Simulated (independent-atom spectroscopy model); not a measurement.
X-ray reflectivity of V / Hf / MoS₂ / SiC

Calculated: specular X-ray reflectivity by Parratt recursion with Névot-Croce roughness and Henke factors; no beam divergence or background; θ is the grazing angle of incidence, not 2θ. Photon energy 17479.3 eV; layers from the top.

| layer | density (g/cm³) | thickness (nm) | roughness of its top (nm) |
| --- | --- | --- | --- |
| V | 6.09 | 1.73 | 0.58 |
| Hf | 12.34 | 7.69 | 0.12 |
| MoS₂ | 5.03 | 14.8 | 0.41 |
| SiC | 3.21 | substrate | 0.47 |

| θ (°) | log₁₀ R |
| --- | --- |
| 0.07 | -0.02 |
| 0.09 | -0.03 |
| 0.11 | -0.03 |
| 0.13 | -0.05 |
| 0.15 | -0.08 |
| 0.17 | -0.15 |
| 0.19 | -0.22 |
| 0.21 | -0.33 |
| 0.23 | -0.55 |
| 0.25 | -0.86 |
| 0.27 | -1.18 |
| 0.29 | -1.69 |
| 0.31 | -2.77 |
| 0.33 | -2.56 |
| 0.35 | -2.24 |
| 0.37 | -2.25 |
| 0.39 | -2.24 |
| 0.41 | -2.22 |
| 0.43 | -2.32 |
| 0.45 | -2.60 |
| 0.47 | -3.05 |
| 0.49 | -3.55 |
| 0.51 | -3.92 |
| 0.53 | -4.15 |
| 0.55 | -3.92 |
| 0.57 | -3.71 |
| 0.59 | -3.69 |
| 0.61 | -3.83 |
| 0.63 | -3.97 |
| 0.65 | -3.92 |
| 0.67 | -3.75 |
| 0.69 | -3.64 |
| 0.71 | -3.65 |
| 0.73 | -3.79 |
| 0.75 | -4.00 |
| 0.77 | -4.13 |
| 0.79 | -4.24 |
| 0.81 | -4.58 |
| 0.83 | -5.75 |
| 0.85 | -5.13 |

The reflectivity stays below one half from 0.21° on. Away from its ends the grid shows 4 minima deeper than 0.02 in log₁₀ R, and log₁₀ R is -5.1 at 0.85°.
